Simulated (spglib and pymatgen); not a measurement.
F2: monoclinic, a = 5.1126 Å, b = 3.1681 Å, c = 6.6216 Å, α = 90.00°, β = 94.87°, γ = 90.00°.

Problem. Compute d for (321) and (3 -1 -1) and their interplanar angle.

Solution. d(321) = 1.130 Å, d(3 -1 -1) = 1.484 Å, angle between normals 77.9°; both lie in the zone [-1 6 -9].

Problem. Give the spacings of the planes (013) and (1 2 -2) and the angle between them.

Solution. d(013) = 1.807 Å, d(1 2 -2) = 1.388 Å, angle between normals 80.0°; both lie in the zone [-8 3 -1].

Problem. Give the spacings of the planes (1 2 -2) and (-1 3 0) and the angle between them.

Solution. d(1 2 -2) = 1.388 Å, d(-1 3 0) = 1.034 Å, angle between normals 35.9°; both lie in the zone [625].

The structure is the DFT-relaxed one (GGA, GGA+U or r2SCAN) of Materials Project entry mp-561203. By spglib and pymatgen, symprec 0.01 Å.
